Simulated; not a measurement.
SiGe (P6_3mc), stationary points along a deformation path

The calculation used an electronic-structure code, DFT PBE, scalar-relativistic, plane waves, PAW. Cutoff 420 eV, Γ-centred 12×12×6 k-points, Gaussian smearing of 0.03 eV. No spin polarisation. Energies are free energies at this smearing, counted from the undisturbed cell; pressure is positive in compression.

The starting cell (relaxed at this level; it needn't be the usual structure):

```
Si Ge
1.0
     3.94297    0.00000    0.00000
    -1.97148    3.41471    0.00000
     0.00000    0.00000    6.50999
Si Ge
2 2
Direct
  0.66667 0.33333 0.87464
  0.33333 0.66667 0.37464
  0.66667 0.33333 0.50036
  0.33333 0.66667 0.00036
```

At fixed volume and fractional coordinates, lengths along (0.000, 0.000, 1.000) are scaled against those across it; ρ is that ratio over its starting value. V = 21.913 Å³/atom. Δσ is the stress along the axis less the mean stress across it (compression positive).

| ρ | ΔE (meV/atom) | Δσ (GPa) | space group |
| --- | --- | --- | --- |
| 0.800 | 518.5 | 54.47 | P6_3mc |
| 0.850 | 263.6 | 37.44 | P6_3mc |
| 0.920 | 65.2 | 17.78 | P6_3mc |
| 0.960 | 15.2 | 8.24 | P6_3mc |
| 1.000 | 0.0 | 0.03 | P6_3mc |
| 1.050 | 19.7 | -8.68 | P6_3mc |
| 1.100 | 72.2 | -15.91 | P6_3mc |
| 1.200 | 237.5 | -24.50 | P6_3mc |
| 1.300 | 432.8 | -29.11 | P6_3mc |

Q: How does the stress give the slope of the energy, and where is the energy stationary?

A: Along the path d ln(length) is 2/3 d ln ρ on the axis and −1/3 d ln ρ across it, so dE/d ln ρ = −(2/3) V Δσ: the energy falls with ρ where Δσ is positive. Δσ vanishes or changes sign between ρ = 1.000 and 1.050, a minimum (near 1.00 by linear interpolation). Pairs of stationary points between two samples would go unseen, and could change a minimum read from distant neighbours into a maximum.

Q: Integrate that slope from ρ = 1 to 1.200 by the trapezoid rule.

A: With V/N in Å³ and 1 eV/Å³ = 160.2 GPa the slopes at ρ = 1.000, 1.050, 1.100, 1.200 are -3, 791, 1451, 2234 meV/atom per unit of ln ρ. The steps add 19.2 + 52.1 + 160.3 = 231.7 meV/atom, against 237.5 from the energies; the trapezoid rule misses the curvature of the slope within each step.

Forces appear on the atoms along this scan, and letting them relax would lower the energy and soften the response. The gap closes along the scan, which can put kinks into the curve.

Cost: 9 runs of about 0.63 core-minutes in all, on AMD EPYC 9R45 (Zen 5) (shared hosts).